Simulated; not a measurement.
A starting guess for Si₂Mo:

```
CELL_PARAMETERS angstrom
      0.00000     4.08346     4.22344
      2.37092     0.00000     4.22344
      2.37092     4.08346     0.00000
ATOMIC_POSITIONS crystal
  Si 0.66350 0.33650 0.66350
  Si 0.33650 0.66350 0.33650
  Si 0.58650 0.91350 0.58650
  Si 0.91350 0.58650 0.91350
  Mo 0.00000 0.00000 0.00000
  Mo 0.25000 0.25000 0.25000
```

Q: What pressure and largest force component does DFT-PBEsol with PAW potentials find here?

A: -4.5 GPa and 0.02 eV/Å.

Q: Cell and atoms are relaxed under the start's symmetry. What changes?

A: The volume shrinks by 3.0 % and the energy changes by -27 meV/atom; space group Fddd. Structure at the end of this first relaxation, on a coarse k-mesh:
```
CELL_PARAMETERS angstrom
      0.00000     3.97900     4.36215
      2.28574     0.00000     4.36215
      2.28574     3.97900     0.00000
ATOMIC_POSITIONS crystal
  Si 0.66420 0.33580 0.66420
  Si 0.33580 0.66420 0.33580
  Si 0.58580 0.91420 0.58580
  Si 0.91420 0.58580 0.91420
  Mo 0.00000 0.00000 0.00000
  Mo 0.25000 0.25000 0.25000
```

A made-up cell: these elements were put on the sites of a structure type; neither database checked (COD, Materials Project) lists it. It is not the phase usual at ambient conditions (space group No. 139). Symmetry was held in the PBEsol relaxation; whether a distortion lowers the energy is not shown. No spin polarisation was allowed.

Potentials: the later of the program's two PAW sets.
